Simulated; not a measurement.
Eu (bcc (W type), Im-3m) at seven volumes, PBE in a plane-wave PAW code, scaled uniformly. One row is withheld.

```json
[
 {"V (Å³/atom)": "38.328", "P (GPa)": "1.55"},
 {"V (Å³/atom)": "39.591", "P (GPa)": "?"},
 {"V (Å³/atom)": "40.855", "P (GPa)": "0.44"},
 {"V (Å³/atom)": "42.118", "P (GPa)": "0.00"},
 {"V (Å³/atom)": "43.382", "P (GPa)": "-0.39"},
 {"V (Å³/atom)": "44.645", "P (GPa)": "-0.73"},
 {"V (Å³/atom)": "45.909", "P (GPa)": "-1.03"}
]
```

Problem. Fit the shown pressures and predict the withheld one.

Solution. P = (3/2)B₀(x^(7/2) − x^(5/2))[1 + (3/4)(B′ − 4)(x − 1)] with x = (V₀/V)^(2/3). Least squares on the six rows gives V₀ = 42.111 Å³/atom, B₀ = 13.9 GPa, B′ = 3.59. At V = 39.591, x = 1.0420 and P = 0.96 GPa. The run itself gave 0.95 GPa.

Symmetry was held in the PBE relaxation. Magnetic state: ferromagnetic, chosen from 3 collinear starts compared on coarse meshes (ties went to the first, and starts can fall back to one state), not a proven ground state. Textbook magnetic order: helical. The 4f shell is in the valence, and the state reached may lie above the lowest one. No Hubbard U is applied. Spin–orbit coupling is left out wherever it is not named.

Potentials: the later of the program's two PAW sets.
